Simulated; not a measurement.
Input:

Input:
```yaml
crystal:
  lattice:
    - [0.0, 1.807455, 1.807455]
    - [1.807455, 0.0, 1.807455]
    - [1.807455, 1.807455, 0.0]
  atoms:
    - { symbol: Cu, position: [0.0, 0.0, 0.0] }
kpoints:
  mp_grid: { grid: [16, 16, 16] }
basis: { xc_grid: 2 }
hamiltonian:
  xc: lda
  pseudopotentials: { paw: { folder: ./paw }, kind: paw }
scf:
  occupations: { method: gaussian, width: 0.1 }
relax:
  f_tol: 0.02
  max_steps: 150
  cell: {}
output: { eigenvalues: true }
```

Output (shortened):

```
Pseudopotential: Cu, paw, valence charge 19
Functional definition: SPW92
Crystal: 1 atoms, lattice volume = 11.810 Å³
Basis set: ecut = 420 eV, 259 PW (Γ), exchange–correlation on 36×36×36 points (8 copies of the dense FFT grid, shifted against one another)
Bands: 14, of which v1, the nominal top of the filled ones, is band 10 counted from 1 (9 counted from 0)
Symmetry: 48 space group operations
Space group: Fm-3m (ITA 225), of the structure as read, at distance tolerance 2.3e-5 Å
k-points: 145 of 4096
SCF iter   1: F=—  HF=-6556.826313 eV  |F-HF|=—  |Δ(HF+E_count)|=         —  Δρ=3.00e-1  dr2=6.20e0  ethr=3.10e-3  ⟨swp⟩=4.9  Hψ=9851  notcnv=0
preconditioner: auto → none
SCF iter   2: F=—  HF=-6555.704824 eV  |F-HF|=—  |Δ(HF+E_count)|=    1.12e0  Δρ=3.27e-2  dr2=9.31e-2  ethr=3.10e-3  ⟨swp⟩=2.5  Hψ=4832  notcnv=0  defer=50
SCF iter   3: F=—  HF=-6555.687169 eV  |F-HF|=—  |Δ(HF+E_count)|=   1.77e-2  Δρ=1.82e-2  dr2=2.60e-2  ethr=4.90e-4  ⟨swp⟩=1.2  Hψ=2900  notcnv=0  defer=50
SCF iter   4: F=—  HF=-6555.683939 eV  |F-HF|=—  |Δ(HF+E_count)|=   3.23e-3  Δρ=1.16e-3  dr2=7.00e-5  ethr=1.37e-4  ⟨swp⟩=1.0  Hψ=1974  notcnv=0  defer=50
SCF iter   5: F=—  HF=-6555.683972 eV  |F-HF|=—  |Δ(HF+E_count)|=   3.36e-5  Δρ=8.93e-5  dr2=3.44e-7  ethr=3.68e-7  ⟨swp⟩=2.0  Hψ=2803  notcnv=0  defer=50
SCF iter   6: F=-6555.683972 eV  HF=-6555.683973 eV  |F-HF|=6.43e-8  |Δ(HF+E_count)|=   2.71e-7  Δρ=3.66e-5  dr2=9.90e-8  ethr=5.26e-10  ⟨swp⟩=6.6  Hψ=8950  notcnv=0
SCF 1 converged in 6 iterations: F = -6555.683972 eV  dr2 = 9.90e-8
relax step   1: F+E_penalty+E_count = -6555.68397245 eV  Δ(F+E_penalty+E_count) = +0.000e0 eV  max|allowed force component| = 0.000e0 eV/Å  Δτ_max = 0.0000 Å  P = -12.448 GPa  Ω = 11.810 Å³  (6 SCF iters, dr2 threshold 1.00e-7 eV, accepted)
Crystal: 1 atoms, lattice volume = 11.312 Å³
Basis set: ecut = 420 eV, 229 PW (Γ), exchange–correlation on 36×36×36 points (8 copies of the dense FFT grid, shifted against one another)
iter 1 solved again at ethr=1.07e-4 eV; its pass at ethr=3.10e-3 eV (dr2=2.04e-2 eV) is discarded
SCF iter   1: F=—  HF=-6555.718535 eV  |F-HF|=—  |Δ(HF+E_count)|=         —  Δρ=1.71e-2  dr2=2.05e-2  ethr=1.07e-4  ⟨swp⟩=1.0  Hψ=13228  notcnv=0
preconditioner: auto → none
SCF iter   2: F=—  HF=-6555.714248 eV  |F-HF|=—  |Δ(HF+E_count)|=   4.29e-3  Δρ=1.83e-3  dr2=9.19e-5  ethr=1.07e-4  ⟨swp⟩=2.5  Hψ=2835  notcnv=0
SCF iter   3: F=—  HF=-6555.714077 eV  |F-HF|=—  |Δ(HF+E_count)|=   1.71e-4  Δρ=7.71e-4  dr2=5.23e-5  ethr=4.84e-7  ⟨swp⟩=2.0  Hψ=3608  notcnv=0
SCF iter   4: F=—  HF=-6555.714074 eV  |F-HF|=—  |Δ(HF+E_count)|=   3.47e-6  Δρ=3.27e-4  dr2=8.57e-6  ethr=2.75e-7  ⟨swp⟩=2.0  Hψ=2731  notcnv=0
SCF iter   5: F=—  HF=-6555.714078 eV  |F-HF|=—  |Δ(HF+E_count)|=   3.97e-6  Δρ=8.07e-5  dr2=5.07e-7  ethr=4.51e-8  ⟨swp⟩=2.0  Hψ=2823  notcnv=0
SCF iter   6: F=-6555.714078 eV  HF=-6555.714078 eV  |F-HF|=4.60e-9  |Δ(HF+E_count)|=   2.58e-7  Δρ=1.03e-5  dr2=8.39e-9  ethr=5.26e-10  ⟨swp⟩=4.9  Hψ=8524  notcnv=0
SCF 2 converged in 6 iterations: F = -6555.714078 eV  dr2 = 8.39e-9
relax step   2: F+E_penalty+E_count = -6555.71407825 eV  Δ(F+E_penalty+E_count) = -3.011e-2 eV  max|allowed force component| = 0.000e0 eV/Å  Δτ_max = 0.0000 Å  P = -6.486 GPa  Ω = 11.312 Å³  energy of the carried Pulay correction = +2.879e-4 eV  (6 SCF iters, …
Crystal: 1 atoms, lattice volume = 10.817 Å³
Basis set: ecut = 420 eV, 181 PW (Γ), exchange–correlation on 36×36×36 points (8 copies of the dense FFT grid, shifted against one another)
iter 1 solved again at ethr=1.08e-4 eV; its pass at ethr=3.10e-3 eV (dr2=2.06e-2 eV) is discarded
SCF iter   1: F=—  HF=-6555.727480 eV  |F-HF|=—  |Δ(HF+E_count)|=         —  Δρ=1.76e-2  dr2=2.07e-2  ethr=1.08e-4  ⟨swp⟩=1.0  Hψ=13256  notcnv=0
preconditioner: auto → none
SCF iter   2: F=—  HF=-6555.729098 eV  |F-HF|=—  |Δ(HF+E_count)|=   1.62e-3  Δρ=2.05e-2  dr2=2.20e-2  ethr=1.08e-4  ⟨swp⟩=2.1  Hψ=3548  notcnv=0
SCF iter   3: F=—  HF=-6555.722876 eV  |F-HF|=—  |Δ(HF+E_count)|=   6.22e-3  Δρ=2.05e-3  dr2=1.03e-4  ethr=1.08e-4  ⟨swp⟩=2.0  Hψ=3069  notcnv=0
SCF iter   4: F=—  HF=-6555.722843 eV  |F-HF|=—  |Δ(HF+E_count)|=   3.33e-5  Δρ=8.27e-4  dr2=1.53e-5  ethr=5.42e-7  ⟨swp⟩=2.0  Hψ=3508  notcnv=0
SCF iter   5: F=—  HF=-6555.722888 eV  |F-HF|=—  |Δ(HF+E_count)|=   4.53e-5  Δρ=3.69e-4  dr2=5.76e-6  ethr=8.06e-8  ⟨swp⟩=2.0  Hψ=2833  notcnv=0
SCF iter   6: F=-6555.722887 eV  HF=-6555.722887 eV  |F-HF|=8.80e-9  |Δ(HF+E_count)|=   6.91e-7  Δρ=9.76e-6  dr2=1.86e-9  ethr=5.26e-10  ⟨swp⟩=3.1  Hψ=7677  notcnv=0
SCF 3 converged in 6 iterations: F = -6555.722887 eV  dr2 = 1.86e-9
relax step   3: F+E_penalty+E_count = -6555.72288730 eV  Δ(F+E_penalty+E_count) = -8.809e-3 eV  max|allowed force component| = 0.000e0 eV/Å  Δτ_max = 0.0000 Å  P = +1.335 GPa  Ω = 10.817 Å³  energy of the carried Pulay correction = +5.871e-4 eV  (6 SCF iters, …
Crystal: 1 atoms, lattice volume = 10.898 Å³
iter 1 solved again at ethr=3.16e-6 eV; its pass at ethr=3.10e-3 eV (dr2=6.01e-4 eV) is discarded
SCF iter   1: F=—  HF=-6555.723278 eV  |F-HF|=—  |Δ(HF+E_count)|=         —  Δρ=2.94e-3  dr2=5.87e-4  ethr=3.16e-6  ⟨swp⟩=1.0  Hψ=11195  notcnv=0
preconditioner: auto → none
SCF iter   2: F=—  HF=-6555.723326 eV  |F-HF|=—  |Δ(HF+E_count)|=   4.77e-5  Δρ=3.47e-3  dr2=6.37e-4  ethr=3.09e-6  ⟨swp⟩=2.2  Hψ=2937  notcnv=0
SCF iter   3: F=—  HF=-6555.723148 eV  |F-HF|=—  |Δ(HF+E_count)|=   1.78e-4  Δρ=3.67e-4  dr2=3.41e-6  ethr=3.09e-6  ⟨swp⟩=2.3  Hψ=2679  notcnv=0
SCF iter   4: F=—  HF=-6555.723147 eV  |F-HF|=—  |Δ(HF+E_count)|=   1.24e-6  Δρ=1.50e-4  dr2=5.33e-7  ethr=1.80e-8  ⟨swp⟩=2.0  Hψ=3416  notcnv=0
SCF iter   5: F=-6555.723148 eV  HF=-6555.723148 eV  |F-HF|=9.78e-9  |Δ(HF+E_count)|=   1.44e-6  Δρ=2.48e-5  dr2=1.74e-8  ethr=5.26e-10  ⟨swp⟩=5.0  Hψ=9264  notcnv=0
SCF 4 converged in 5 iterations: F = -6555.723148 eV  dr2 = 1.74e-8
relax step   4: F+E_penalty+E_count = -6555.72314798 eV  Δ(F+E_penalty+E_count) = -2.607e-4 eV  max|allowed force component| = 0.000e0 eV/Å  Δτ_max = 0.0000 Å  P = -0.102 GPa  Ω = 10.898 Å³  energy of the carried Pulay correction = +5.370e-4 eV  (5 SCF iters, …
Crystal: 1 atoms, lattice volume = 10.892 Å³
iter 1 solved again at ethr=1.80e-8 eV; its pass at ethr=3.10e-3 eV (dr2=3.41e-6 eV) is discarded
SCF iter   1: F=—  HF=-6555.723154 eV  |F-HF|=—  |Δ(HF+E_count)|=         —  Δρ=2.29e-4  dr2=3.35e-6  ethr=1.80e-8  ⟨swp⟩=1.0  Hψ=11198  notcnv=0
preconditioner: auto → none
SCF iter   2: F=—  HF=-6555.723154 eV  |F-HF|=—  |Δ(HF+E_count)|=   2.88e-7  Δρ=2.56e-4  dr2=3.56e-6  ethr=1.76e-8  ⟨swp⟩=2.1  Hψ=2937  notcnv=0
SCF iter   3: F=—  HF=-6555.723153 eV  |F-HF|=—  |Δ(HF+E_count)|=   1.02e-6  Δρ=1.77e-5  dr2=2.82e-8  ethr=1.76e-8  ⟨swp⟩=2.1  Hψ=2752  notcnv=0
SCF iter   4: F=-6555.723153 eV  HF=-6555.723153 eV  |F-HF|=2.50e-9  |Δ(HF+E_count)|=   9.20e-9  Δρ=5.89e-6  dr2=8.43e-10  ethr=1.37e-10  ⟨swp⟩=3.1  Hψ=5396  notcnv=0
SCF 5 converged in 4 iterations: F = -6555.723153 eV  dr2 = 8.43e-10
relax step   5: F+E_penalty+E_count = -6555.72315343 eV  Δ(F+E_penalty+E_count) = -5.452e-6 eV  max|allowed force component| = 0.000e0 eV/Å  Δτ_max = 0.0000 Å  P = -0.001 GPa  Ω = 10.892 Å³  energy of the carried Pulay correction = +5.406e-4 eV  (4 SCF iters, …
Crystal: 1 atoms, lattice volume = 10.892 Å³
iter 1 solved again at ethr=2.69e-9 eV; its pass at ethr=3.10e-3 eV (dr2=5.11e-7 eV) is discarded
SCF iter   1: F=—  HF=-6555.722602 eV  |F-HF|=—  |Δ(HF+E_count)|=         —  Δρ=1.69e-4  dr2=3.60e-7  ethr=2.69e-9  ⟨swp⟩=2.8  Hψ=15879  notcnv=0
preconditioner: auto → none
SCF iter   2: F=—  HF=-6555.722602 eV  |F-HF|=—  |Δ(HF+E_count)|=   3.34e-7  Δρ=1.60e-4  dr2=1.68e-6  ethr=1.89e-9  ⟨swp⟩=2.0  Hψ=3416  notcnv=0
SCF iter   3: F=—  HF=-6555.722602 eV  |F-HF|=—  |Δ(HF+E_count)|=   1.46e-7  Δρ=1.45e-4  dr2=9.43e-7  ethr=1.89e-9  ⟨swp⟩=2.0  Hψ=3417  notcnv=0
SCF iter   4: F=—  HF=-6555.722602 eV  |F-HF|=—  |Δ(HF+E_count)|=   3.08e-7  Δρ=2.22e-6  dr2=1.91e-10  ethr=1.89e-9  ⟨swp⟩=2.0  Hψ=3210  notcnv=0
SCF iter   5: F=—  HF=-6555.722602 eV  |F-HF|=—  |Δ(HF+E_count)|=  1.33e-10  Δρ=7.82e-7  dr2=1.66e-11  ethr=1.01e-12  ⟨swp⟩=2.3  Hψ=3229  notcnv=0
SCF iter   6: F=-6555.722602 eV  HF=-6555.722602 eV  |F-HF|=9.09e-13  |Δ(HF+E_count)|=  3.64e-12  Δρ=7.61e-8  dr2=2.99e-13  ethr=1.00e-12  ⟨swp⟩=4.0  Hψ=6573  notcnv=0
SCF 6 converged in 6 iterations: F = -6555.722602 eV  dr2 = 2.99e-13
relax step   6: F+E_penalty+E_count = -6555.72260168 eV  Δ(F+E_penalty+E_count) = +5.518e-4 eV  max|allowed force component| = 0.000e0 eV/Å  Δτ_max = 0.0000 Å  P = -0.003 GPa  Ω = 10.892 Å³  stress off target by 2.53e-3 GPa  SCF on the basis re-selected at …
basis re-selected at this cell: Δ(F+E_penalty+E_count) = +5.518e-4 eV, ΔP = -0.001 GPa vs the last step
SCF converged after 6 iterations
Free energy (F): -6555.722602 eV
Harris-Foulkes:  -6555.722602 eV  (|F-HF|=9.09e-13)
Internal energy: -6555.721063 eV  (E = F + TS)
E sigma→0 (E₀):  -6555.721832 eV
Entropy (-TS):   -0.001539 eV (-1.539 meV/atom)
Fermi energy:    17.659606 eV
--- Per-component energies (eV) ---
  E_band       = -342.707306
  E_kinetic    = 264.305558
  E_local      = -4355.803308  (includes V_loc(G=0)·N_el)
  E_nonlocal   = 892.510974
  E_hartree    = 1844.146572
  E_xc         = -69.659913
  E_vxc        = -90.308362  (∫ρ·V_xc dr)
  E_paw        = -1745.104074  (= ΣΔE_a)
  E_vpaw       = -741.706322  (= ΣTr[D̂ρ^β])
  E_aug_tail   = 0.001055  (compensation charges beyond the density's cutoff)
  E_ewald      = -3386.567588
  E_core_change = 0.449661  (= ΣΔE_core)
  E_smearing   = -0.001539  (= −TS)
  E_closure    = 0.000000  (closes the sum)
  Σ components = -6555.722602   (vs F -6555.722602, Δ=0.00e0)
  [band-id]    e_kinetic+e_local+e_nonlocal+2·e_hartree+e_vxc+e_vpaw+e_augmentation_tail = -342.707260   (vs E_band -342.707306, Δ=4.52e-5)
--- Forces (eV/Å), atoms counted from 1 ---
  atom   1  Cu     0.00000000     0.00000000     0.00000000
  max |Σ_I F_I| component: 0.0 eV/Å
--- Stress (GPa, compression-positive) ---
       -0.002528       0.000000       0.000000
        0.000000      -0.002528       0.000000
        0.000000       0.000000      -0.002528
  P = ⅓ Tr σ = -0.0025 GPa (-0.025 kbar)
--- Band table (eV; the first three rows and the last of 145) ---
  k-point 0: bands = ["-94.2710", "-52.0016", "-52.0016", "-52.0016", "7.6359", "14.3757", "14.3757", "14.3757", "15.3367", "15.3367", "41.0542", "44.0184", "44.0184", "44.0184"]
  k-point 1: bands = ["-94.2702", "-52.0074", "-52.0025", "-52.0025", "7.7866", "14.3408", "14.4066", "14.4066", "15.3243", "15.3243", "40.2553", "42.3994", "43.5731", "43.5731"]
  k-point 2: bands = ["-94.2680", "-52.0238", "-52.0049", "-52.0049", "8.2317", "14.2484", "14.4833", "14.4833", "15.3025", "15.3025", "37.3420", "41.7928", "42.7998", "42.7998"]
  k-point 144: bands = ["-94.2423", "-52.1019", "-52.1019", "-52.0598", "13.1016", "13.7881", "13.7881", "15.2839", "16.1497", "24.1618", "24.1618", "26.4406", "27.0850", "47.0799"]
--- Relaxed structure (5 steps of the walk, 5 accepted, 1 SCFs on fresh bases) ---
  F+E_penalty+E_count = -6555.72260168 eV   max|allowed force component| = 0.000e0 eV/Å   (the final SCF, on the basis selected at the relaxed cell)
  cell:  # Å, volume = 10.8925 Å³
    - [0.0, 1.7594038510705343, 1.7594038510705343]
    - [1.7594038510705343, 0.0, 1.7594038510705343]
    - [1.7594038510705343, 1.7594038510705343, 0.0]
  atoms:
    - { symbol: Cu, position: [0.0, 0.0, 0.0] }
```

Cost: around 15 core-seconds (rough) on shared cores.

Symmetry was held in the LDA relaxation. No spin polarisation was allowed.

Potentials: the earlier of the program's two PAW sets. The files were generated under PBE; for other functionals the program regenerates the frozen cores, and for LDA and PBEsol the local potential too.

The program is a plane-wave DFT code.
